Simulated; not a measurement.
A starting guess for BP:

```xyz
2
Lattice="0.0000 2.2959 2.2959 2.2959 0.0000 2.2959 2.2959 2.2959 0.0000" Properties=species:S:1:pos:R:3 pbc="T T T"
P      3.4438     3.4438     3.4438
B      0.0000     0.0000     0.0000
```

**Question.** What pressure does the unnamed program at the PBE level (PAW) find here?

**Answer.** -4.4 GPa.

**Question.** Cell and atoms are relaxed under the start's symmetry. What changes?

**Answer.** The volume shrinks by 2.8 % and the energy changes by -5 meV/atom; space group F-43m. Structure at the end of this first relaxation, on a 9×9×9 k-mesh:
```xyz
2
Lattice="0.0000 2.2744 2.2744 2.2744 0.0000 2.2744 2.2744 2.2744 0.0000" Properties=species:S:1:pos:R:3 pbc="T T T"
P      3.4115     3.4115     3.4115
B      0.0000     0.0000     0.0000
```

Symmetry was held in the PBE relaxation.

Potentials: the later of the program's two PAW sets.
